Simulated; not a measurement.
# Y2AlSi2 under strain

Method: DFT r2SCAN, scalar-relativistic, plane waves, PAW. Run with 500 eV cutoff, 10×6×4 k-mesh, Gaussian smearing of 0.10 eV, no spin polarisation.

The relaxed crystal:

```xyz
10
Lattice="4.0768 0.0000 0.0000 0.0000 5.7104 0.0000 0.0000 0.0000 8.7499" Properties=species:S:1:pos:R:3 pbc="T T T"
Y     0.0000    2.8552    6.9069
Y     0.0000    2.8552    1.8430
Y     2.0384    0.0000    2.5320
Y     2.0384    0.0000    6.2179
Al    0.0000    0.0000    0.0000
Al    2.0384    2.8552    4.3749
Si    2.0384    4.0567    0.0000
Si    2.0384    1.6537    0.0000
Si    0.0000    1.2015    4.3749
Si    0.0000    4.5089    4.3749
```

Deformation: biaxial strain in the a-b plane, with the length and tilt of c and the atoms relaxed, all within the symmetry that the strain leaves. Energies are extrapolated to zero smearing. Stress is positive in compression, on the Cartesian axes of the cell above. On this cell's mesh the reference holds a stress of up to 0.45 GPa.

| strain (%) | ΔE (meV/atom) | a (Å) | b (Å) | c (Å) | σxx (GPa) | σyy (GPa) | σzz (GPa) |
| --- | --- | --- | --- | --- | --- | --- | --- |
| -4.0 | ? | 3.914 | 5.482 | ? | ? | ? | ? |
| -2.0 | ? | 3.995 | 5.596 | ? | ? | ? | ? |
| +0.0 | 0.0 | 4.077 | 5.710 | 8.750 | -0.10 | 0.45 | -0.14 |
| +2.0 | 7.8 | 4.158 | 5.825 | 8.649 | -3.72 | -2.67 | 0.01 |

(1) Fill in the row at -4.0 %.

(2) Fill in the row at -2.0 %.

## Answers

(1) ΔE 43.0 meV/atom; c 8.954 Å; σxx 9.67 GPa; σyy 8.44 GPa; σzz 0.00 GPa.

(2) ΔE 10.4 meV/atom; c 8.847 Å; σxx 4.50 GPa; σyy 3.78 GPa; σzz 0.01 GPa.

Wall times with 10 atoms in the input, where recorded: r2SCAN single point, 22 s on one thread of AMD EPYC 9R45 (Zen 5); r2SCAN cell relaxation (3 runs), 5.9 to 7 min each on one thread of Arm Neoverse V1. Launch command: `dft run input.yaml --threads 1 --pin off --max-ram 2560MiB --backend cpu --events-out ev --progress --plain --runs-dir out`. This isn't a like-for-like benchmark. The hosts were shared with other jobs. The program was a development build.
